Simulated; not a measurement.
# Is this HfSnO₄ stable against decomposition?

These are results of an electronic-structure code, DFT PBE, scalar-relativistic, plane waves, PAW, not measurements. Settings: cutoff 420 eV, Γ-centred meshes spaced at most about 0.3 Å⁻¹ (2π included), Gaussian smearing. No spin polarisation.

Formation energies are uncorrected and refer to the elements' standard structures at the same level (O₂ as a molecule). The references include grey tin.

Temperature and zero-point effects are left out. Spin–orbit coupling, which can matter for Hf, is left out.

The competitors are the elements and 11 reference phases of this chemical system (from databases or known types, among them Hf3Sn, Hf5Sn3, Hf5Sn4, HfO2, HfSn, HfSn2, Sn2O, Sn3O), relaxed at the same level; other known phases may be missing.

The candidate was reached from: Hf and Sn ordered on fluorite sites.

```xyz
6
Lattice="3.5999 0.0000 0.0000 0.0000 3.5999 0.0000 0.0000 0.0000 5.4270" Properties=species:S:1:pos:R:3 pbc="T T T"
Hf    1.7999    1.7999    2.7135
Sn    0.0000    0.0000    0.0000
O     0.0000    1.7999    3.6806
O     1.7999    0.0000    4.4270
O     1.7999    0.0000    1.7464
O     0.0000    1.7999    1.0000
```

The lowest competing mixture at this composition:

```json
{"phase": "HfO2", "space group": "P2_1/c (No. 14)", "source": "Materials Project", "share of atoms": "0.5000", "ΔE_f (eV/atom)": "-3.461"}
{"phase": "SnO2", "space group": "P4_2/mnm (No. 136)", "source": "Materials Project", "share of atoms": "0.5000", "ΔE_f (eV/atom)": "-1.612"}
```

Task: What are the hull's energy here, the candidate's formation energy and its margin?

Result: The hull lies at -2.537 eV/atom, the weighted sum of the last column. The candidate has -2.432 eV/atom, which is 105 meV/atom above it (104 meV/atom from unrounded values). The candidate matches no cell in the subsets of the Crystallography Open Database and the Materials Project at hand. It is metastable at best. Shaken at random and relaxed again it fell by 11 meV/atom, so it probably isn't a firm minimum.
